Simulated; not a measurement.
BeS in space group P6_422 (No. 181; Be on 3c, S on 3d) at seven volumes, LDA (plane waves, PAW), shape and atoms relaxed at each. One row is withheld.

```json
[
 {"V (Å³/atom)": "11.642", "P (GPa)": "12.41"},
 {"V (Å³/atom)": "12.025", "P (GPa)": "?"},
 {"V (Å³/atom)": "12.409", "P (GPa)": "3.55"},
 {"V (Å³/atom)": "12.793", "P (GPa)": "0.00"},
 {"V (Å³/atom)": "13.177", "P (GPa)": "-3.08"},
 {"V (Å³/atom)": "13.561", "P (GPa)": "-5.74"},
 {"V (Å³/atom)": "13.944", "P (GPa)": "-8.05"}
]
```

**Question.** Fit the shown pressures and predict the withheld one.

**Answer.** Third-order Birch–Murnaghan: P = (3/2)B₀(x^(7/2) − x^(5/2))[1 + (3/4)(B′ − 4)(x − 1)] with x = (V₀/V)^(2/3). Least squares on the six rows gives V₀ = 12.793 Å³/atom, B₀ = 110.1 GPa, B′ = 3.81. At V = 12.025, x = 1.0421 and P = 7.67 GPa. The run itself gave 7.66 GPa.

The start of the workflow was typed in or built on a structure type; neither database checked (COD, Materials Project) lists it. COD files the formula under space group No. 216. Its standing as an ambient phase is unchecked. Symmetry was held in the LDA relaxation; its stability against distortions is not shown here.

Potentials: the earlier of the program's two PAW sets. The files were generated under PBE; for other functionals the program regenerates the frozen cores, and for LDA and PBEsol the local potential too.
